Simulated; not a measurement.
Relaxed-ion elastic tensor of K2O (anti-fluorite, space group No. 225) in GPa (Voigt order), plane-wave PAW PBE; density 2.30 g/cm³, 22.65 Å³ per atom.

|  | 1 | 2 | 3 | 4 | 5 | 6 |
|---|---|---|---|---|---|---|
| 1 | 61.6 | 9.7 | 9.7 | 0.0 | 0.0 | 0.0 |
| 2 | 9.7 | 61.6 | 9.7 | 0.0 | 0.0 | 0.0 |
| 3 | 9.7 | 9.7 | 61.6 | 0.0 | 0.0 | 0.0 |
| 4 | 0.0 | 0.0 | 0.0 | 7.1 | 0.0 | 0.0 |
| 5 | 0.0 | 0.0 | 0.0 | 0.0 | 7.1 | 0.0 |
| 6 | 0.0 | 0.0 | 0.0 | 0.0 | 0.0 | 7.1 |

Problem. Is the crystal mechanically stable?

Solution. Yes: the smallest eigenvalue of C is 7.1 GPa.

Problem. Work out the Voigt, Reuss and Hill averages.

Solution. K_V = 27.0, K_R = 27.0, K_H = 27.0; G_V = 14.6, G_R = 9.9, G_H = 12.3 GPa.

Problem. Give Young's modulus, Poisson's ratio, Pugh's ratio and the universal anisotropy index.

Solution. E = 9KG/(3K + G) = 32.0 GPa; ν = 0.30; K/G = 2.20 (ductile by the Pugh limit of 1.75); A_U = 5G_V/G_R + K_V/K_R − 6 = 2.34.

Problem. Estimate the sound speeds and the Debye temperature.

Solution. v_l = √((K + 4G/3)/ρ) = 4340 m/s, v_t = √(G/ρ) = 2310 m/s, mean 2580 m/s; Θ = (h/k)(3n/4πV)^(1/3) v_m = 271 K.

Problem. Give the Zener ratio and Young's modulus along [100], [110] and [111].

Solution. A = 2C44/(C11 − C12) = 0.27; 1/E = S11 − 2(S11 − S12 − S44/2)Γ with Γ = 0, 1/4, 1/3 gives 58.9, 23.4, 19.5 GPa.

Problem. Solve the Christoffel equation for the three sound speeds along [100], [110], [111].

Solution. Eigenvalues of C_ijkl n_j n_l equal ρv². In km/s, slowest first: [100] 1.75, 1.75, 5.17; [110] 1.75, 3.36, 4.31; [111] 2.92, 2.92, 3.98.

Space group Fm-3m (anti-fluorite). Symmetry was held in the PBE relaxation; phonons on a q-mesh show no instability.

Potentials: the later of the program's two PAW sets.
